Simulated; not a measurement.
c-C4F8 on a (100) slab of Ge (Fd-3m (No. 227)), 6 planes, outer planes Ge (top) and Ge (bottom), its top face closed with H on dimers, its bottom face closed with H, 1 a cell of 65.0 Å², relaxed and still whole (its atoms last):

```xyz
48
Lattice="8.0601 0.0000 0.0000 0.0000 8.0601 0.0000 0.0000 0.0000 30.4587" Properties=species:S:1:pos:R:3 pbc="T T T"
Ge    4.0301    2.0150    8.8833
Ge    4.0301    6.0451    8.8833
Ge    0.0000    2.0150    8.8833
Ge    0.0000    6.0451    8.8833
Ge    4.0301    4.0301   10.3082
Ge    4.0301    0.0000   10.3082
Ge    0.0000    4.0301   10.3082
Ge    0.0000    0.0000   10.3082
Ge    6.0451    4.0301   11.7330
Ge    6.0451    0.0000   11.7330
Ge    2.0150    4.0301   11.7330
Ge    2.0150    0.0000   11.7330
Ge    6.0502    6.0449   13.0729
Ge    6.0407    2.0153   13.0821
Ge    2.0145    6.0450   13.2223
Ge    2.0139    2.0152   13.2300
Ge   -0.0840    6.0441   14.5953
Ge   -0.0889    2.0156   14.6005
Ge    4.1183    6.0432   14.5817
Ge    4.1131    2.0179   14.6082
Ge    7.3112   -0.0034   15.8580
Ge    7.3072    4.0330   15.8592
Ge    4.7810   -0.0097   15.8492
Ge    4.7770    4.0411   15.8593
H     2.8225    2.0148    7.9316
H     2.8243    6.0452    7.9292
H     6.8288    2.0149    7.9643
H     6.8304    6.0453    7.9622
H     5.2603    2.0148    7.9629
H     5.2618    6.0452    7.9648
H     1.2053    2.0148    7.9285
H     1.2077    6.0454    7.9318
H     7.8360   -0.0104   17.3209
H     7.8339    4.0379   17.3217
H     4.2410   -0.0513   17.3060
H     4.2397    4.0761   17.3152
F     6.2743    1.9441   22.1130
C     5.4878    2.4023   21.1251
F     5.8122    3.6759   20.8301
C     3.9339    2.1968   21.3561
F     3.6582    1.4283   22.4275
F     3.2142    3.3300   21.4052
C     3.8369    1.4048   19.9857
F     3.1854    2.0935   19.0281
F     3.3304    0.1648   20.0863
C     5.4154    1.4726   19.8435
F     6.0115    0.2791   20.0237
F     5.8653    2.0455   18.7135
```

Level of theory: DFT PBE+D3(BJ), scalar-relativistic, plane waves, PAW. Settings: cutoff 420 eV, Γ-centred mesh 3×3×1 on the computed 48-atom cell, Gaussian smearing of 0.10 eV; no spin polarisation. A dipole correction removes the field between periodic images along c.

It binds with 0.19 eV a molecule against the clean slab and the free molecule (no zero-point or thermal terms); its shortest contact is F–H 2.82 Å. Take first-order desorption with no barrier to adsorption, no reaction on the face and an assumed prefactor of 10^13 s⁻¹.

(1) How long does a molecule stay at 400 K?

(2) Where does its peak lie in a desorption experiment heated at 1 K/s?

(3) Is this physisorption or chemisorption?

## Answers

(1) τ = ν⁻¹·exp(E/k_BT) with k_BT = 0.0345 eV: E/k_BT = 5.5, so τ ≈ 2×10^-11 s. At about one hit a site a second (10⁻⁶ mbar) the coverage is near τ × 1 s⁻¹, so a layer needs more than atmospheric pressure.

(2) The peak obeys E/(k_B·T_p²) = (ν/β)·exp(−E/k_BT_p). Solving gives T_p ≈ 72 K (E/k_BT_p = 30.8). An error of 0.1 eV in E moves it by about 38 K, and larger molecules have larger prefactors, which lowers it.

(3) The tightest contact, F–Ge 3.65 Å, is 2.06 times the sum of covalent radii, and deformation and lateral interaction add up to -0.01 eV; under 0.01 e cross the plane between them. This is physisorption.

Wall-clock times, where recorded: PBE+D3(BJ) cell relaxation (2 atoms), 4.9 s on 4 threads; PBE+D3(BJ) single point (3 runs, 12 to 48 atoms), 12 to 66 s each on 8 threads; PBE+D3(BJ) relaxation (4 runs, 12 to 48 atoms), 23 s to 33 min each on 4 to 8 threads. They ran on various Arm Neoverse and Intel Xeon processors. Launch command of the longest: `dft run input.yaml --threads 8 --pin off --max-ram 20480MiB --backend cpu --events-out ev --progress --plain --runs-dir out`. Each time covers all that its run computed. The hosts were shared with other jobs. The program was a development build.
